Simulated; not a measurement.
Consider the following.

TiAl:
```
TiAl
1.0
    3.15608     0.00000     0.00000
    0.00000     3.15608     0.00000
    0.00000     0.00000     3.15608
Ti Al
1 1
Direct
  0.00000   0.00000   0.00000
  0.50000   0.50000   0.50000
```

This is the PBEsol-relaxed structure.

Q: All from the unnamed program at the PBEsol level (PAW), unless another level is named. Estimate the formation energy from the elements (no fitted shifts).

A: -0.26 eV/atom.

Q: Give the density of states at the Fermi level.

A: 1.3 states/eV per atom (mean over ±0.08 eV).

Space group Pm-3m (CsCl type). The workflow started from a Materials Project entry (that database holds measured and hypothetical structures alike); the Crystallography Open Database copy checked does not list it. With Ti and Al taken as one species the cell has the higher symmetry Im-3m, so it may be an ordered model of a mixed-site phase. It is not the phase usual at ambient conditions (space group No. 123). The cell was relaxed with PBEsol under the symmetry of its start. At this level the phase is mechanically unstable. The run is not spin-polarised. The references are the lowest solids computed at this level, not always the standard phases.

Potentials: the earlier of the program's two PAW sets. The files were generated under PBE; for other functionals the program regenerates the frozen cores, and for LDA and PBEsol the local potential too.
